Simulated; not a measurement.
# Property card for two-dimensional Ga

Ga:
```
Ga
1.0
    2.66710     0.00000     0.00000
   -1.33355     2.30978     0.00000
    0.00000     0.00000    26.00000
Ga
1
Direct
  0.00000   0.00000   0.50000
```
The layer is periodic in x and y and isolated along z.

Method: the unnamed program at the r²SCAN+D4 level (PAW). Lattice and atoms are relaxed at this level; other levels are named.

Structure:

```yaml
In-plane lattice: a = 2.667 Å
distance_between_the_outermost_nuclei: 0.00 Å
```

Electronic structure:

```yaml
electronic_character: metallic
work_function: 4.44 eV
Gap with spin–orbit coupling: none
```

Space group P6/mmm (flat triangular-type). The layer was typed in or built on a layer type; whether it exists free-standing was not checked. It is flat by the symmetry kept. The r²SCAN+D4 relaxation kept the symmetry of its start; its stability against distortions is not shown here. The pairwise dispersion correction was not fitted to metals. Spin–orbit coupling is left out wherever it is not named.

Potentials: the later of the program's two PAW sets.
